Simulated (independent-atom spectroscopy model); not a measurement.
Microprobe k-ratios of Rb₂Ni₃S₄

Material: Rb₂Ni₃S₄, density 3.939 g/cm³ (from a DFT-relaxed cell). Simulated microprobe data: single-scattering Monte Carlo (8000 tracks, Dirac elastic cross sections, Joy-Luo stopping), k-ratios against notional pure-element standards, absorption on the way out, no fluorescence or Coster-Kronig feeding. H to Be give no line.

Beam 20 keV at normal incidence, take-off angle 40°.

```csv
line,mass share (%),k-ratio,k / mass fraction,escaping fraction,mean depth (nm)
Rb Lα,36.0,0.255,0.71,0.53,720
Ni Kα,37.0,0.369,1.00,0.97,550
S Kα,27.0,0.183,0.68,0.55,700
```

Run: 0.78 s of CPU time on 1 thread of Intel(R) Xeon(R) Processor @ 2.60GHz (shared host), peak memory 0.87 GiB. The time includes the standards where they had not yet been cached.
